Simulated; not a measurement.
HfW2C2O2:
```yaml
crystal:
  lattice:
    - [2.99280, 0.00000, 0.00000]
    - [-1.49640, 2.59184, 0.00000]
    - [0.00000, 0.00000, 42.00000]
  atoms:
    - { symbol: O, position: [0.66667, 0.33333, 0.40770] }
    - { symbol: W, position: [0.33333, 0.66667, 0.43587] }
    - { symbol: C, position: [0.66667, 0.33333, 0.46623] }
    - { symbol: Hf, position: [0.00000, 0.00000, 0.50000] }
    - { symbol: C, position: [0.33333, 0.66667, 0.53377] }
    - { symbol: W, position: [0.66667, 0.33333, 0.56413] }
    - { symbol: O, position: [0.33333, 0.66667, 0.59230] }
```
Free-standing layer in the xy plane with vacuum along z and no interaction between images.

In-plane strain on the r²SCAN+D4-relaxed layer, atoms relaxed; the unnamed program at the r²SCAN+D4 level (PAW). Strained cells keep their symmetry and size, so buckling under compression is not allowed; words on stability below refer to the unstrained layer.

```
strain x / y (%)  ΔE (meV/atom)  tension xx (N/m)  tension yy (N/m)  thickness (Å)  work function (eV)
----------------  -------------  ----------------  ----------------  -------------  ------------------
-2 / -2                       …                 …                 …              …                   …
-1 / 0                        …                 …                 …              …                   …
0 / 0                       0.0              0.00              0.00           7.75                6.20
1 / 0                       1.9              5.33              1.71           7.73                6.23
2 / 2                      19.2             13.33             13.33           7.67                6.10
```

Task: Complete the blanks.

Result: 
- -1 / 0, ΔE (meV/atom): 1.9
- -1 / 0, tension xx (N/m): -5.67
- -1 / 0, tension yy (N/m): -1.77
- -1 / 0, thickness (Å): 7.77
- -1 / 0, work function (eV): 6.26
- -2 / -2, ΔE (meV/atom): 20.9
- -2 / -2, tension xx (N/m): -15.73
- -2 / -2, tension yy (N/m): -15.73
- -2 / -2, thickness (Å): 7.84
- -2 / -2, work function (eV): 6.31

Space group P-3m1 (ordered double-metal MXene-type). The layer was typed in or built on a layer type; whether it exists free-standing was not checked. Symmetry was held in the r²SCAN+D4 relaxation; whether a distortion lowers the energy is not shown. No spin polarisation was allowed. No Hubbard U is applied. Spin–orbit coupling is left out wherever it is not named.

Potentials: the later of the program's two PAW sets.
